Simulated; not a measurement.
# How far is this Ga2SbN3 from the hull?

These are results of DFT PBE, scalar-relativistic, plane waves, PAW, not measurements. All cells share a 420 eV cutoff and Γ-centred k meshes spaced about 0.3 Å⁻¹ or finer (0.25 for metals, 2π included). No spin polarisation.

Formation energies are uncorrected and refer to the elements' standard structures at the same level (N₂ as a molecule).

Temperature and zero-point effects are left out. Spin–orbit coupling, which can matter for Sb, is left out.

The competitors are the elements and 5 reference phases of this chemical system (from databases or known types: Ga2SbN, Ga3Sb, GaN, GaSb, GaSb3), relaxed at the same level; other known phases may be missing.

The candidate was reached from: a cell proposed by chemical analogy.

Space group Cmc2_1 (No. 36). a = 10.384 Å, b = 5.776 Å, c = 5.551 Å, α = 90.00°, β = 90.00°, γ = 90.00°
```json
{"atom": "Ga", "site": "8b", "symmetry": "1", "x": "0.8237", "y": "0.3280", "z": "0.0024"}
{"atom": "Sb", "site": "4a", "symmetry": "m..", "x": "0.0000", "y": "0.7969", "z": "0.0569"}
{"atom": "N", "site": "8b", "symmetry": "1", "x": "0.8040", "y": "0.6311", "z": "0.1550"}
{"atom": "N", "site": "4a", "symmetry": "m..", "x": "0.0000", "y": "0.1773", "z": "0.9551"}
```

The lowest competing mixture at this composition:

```tsv
phase	space group	source	share of atoms	ΔE_f (eV/atom)
Sb	-	element	0.1667	-0.0015
N₂ gas	-	element	0.1667	0.000
GaN	P6_3mc (No. 186)	Materials Project	0.6667	-0.443
```

The lowest database cell of Sb (-0.0015) lies slightly below the reference, hence the non-zero entry.

Q: What are the hull's energy here, the candidate's formation energy and its margin?

A: The hull lies at -0.296 eV/atom, the weighted sum of the last column. The candidate has 0.041 eV/atom, which is 0.34 eV/atom above it. The candidate matches no cell in the subsets of the Crystallography Open Database and the Materials Project at hand. Such a cell could exist only far from equilibrium.
